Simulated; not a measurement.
IrC: computed property card

IrC:
```
IrC
1.0
    3.01568     0.00000     0.00000
   -1.50784     2.61165     0.00000
    0.00000     0.00000     2.64341
Ir C
1 1
Cartesian
  0.00000   0.00000   0.00000
  0.00000   1.74110   1.32171
```

Space group P-6m2 (No. 187); conventional cell a = b = 3.0157 Å, c = 2.6434 Å, α = β = 90.00°, γ = 120.00°.

Method: PBEsol (plane waves, PAW). The cell and atoms are relaxed at this level. Other levels are named where they apply.

**Cell and energy**

Volume per atom: 10.41 Å³
Density: 16.29 g/cm³
Formation energy from the elements (no fitted shifts): 1.17 eV/atom

**Electronic structure**

- Electronic character: metallic (no gap)
- Density of states at the Fermi level: 0.69 states/eV per atom (mean over ±0.08 eV)
- Gap with spin–orbit coupling: none (metallic)

**Mechanics**

Bulk modulus (Birch–Murnaghan fit): 3510 kbar
Pressure derivative B′: 4.7
Elastic constants (relaxed ions, GPa): C11 = 459, C12 = 322, C13 = 212, C33 = 834, C44 = 74.0
Mechanical stability: stable (all eigenvalues of C positive)
Hill bulk and shear moduli: 356 and 96.8 GPa
Young's modulus: 266 GPa
Poisson's ratio: 0.38
Debye temperature from the elastic constants: 375 K

**Phonons**

- Highest zone-centre frequency = 453 cm⁻¹
- Zone-centre stability = unstable, softest mode 126i cm⁻¹

The start of the workflow was typed in or built on a structure type; neither database checked (COD, Materials Project) lists it. Its standing as an ambient phase is unchecked. The cell was relaxed with PBEsol under the symmetry of its start. The run is not spin-polarised. Its formation energy is positive at this level, so the cell may be metastable or incomplete. As this level gives no gap, shear constants depend on the k-mesh and smearing (Fermi–Dirac, 0.1 eV here). As this level gives no gap, phonon frequencies hold no LO–TO term and depend on the k-mesh and smearing (Fermi–Dirac, 0.1 eV here). On the denser mesh and wider smearing of the elastic run this cell carries a stress of 0.8 GPa. The references are the lowest solids computed at this level, not always the standard phases. Scalar-relativistic: spin–orbit coupling is off unless named, which matters more the heavier the elements.

Potentials: the earlier of the program's two PAW sets. The files were generated under PBE; for other functionals the program regenerates the frozen cores, and for LDA and PBEsol the local potential too.
